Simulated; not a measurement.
Problem. YOF in space group R-3m (No. 166; Y on 6c, O on 6c, F on 6c) is relaxed with PBEsol (plane waves, PAW). What lattice parameters of the conventional cell result?

Solution. a = 3.774 Å, c = 18.818 Å.

Problem. Give the free coordinates with the occupied sites.

Solution. In one choice of origin and axes:

```tsv
atom	site	symmetry	x	y	z
Y	6c	3m	0.0000	0.0000	0.2587
O	6c	3m	0.0000	0.0000	0.3785
F	6c	3m	0.0000	0.0000	0.1301
```

Problem. Is it a metal or does it have a gap at this level?

Solution. A gap of 4.95 eV.

The first step of the workflow began from a Materials Project structure, measured or hypothetical; the Crystallography Open Database files this formula in space group No. 166, but the cells were not matched. Whether it is the stable phase at ambient conditions was not checked. Symmetry was held in the PBEsol relaxation; whether a distortion lowers the energy is not shown. The run is not spin-polarised. Scalar-relativistic: spin–orbit coupling is off unless named, which matters more the heavier the elements.

Potentials: the later of the program's two PAW sets.
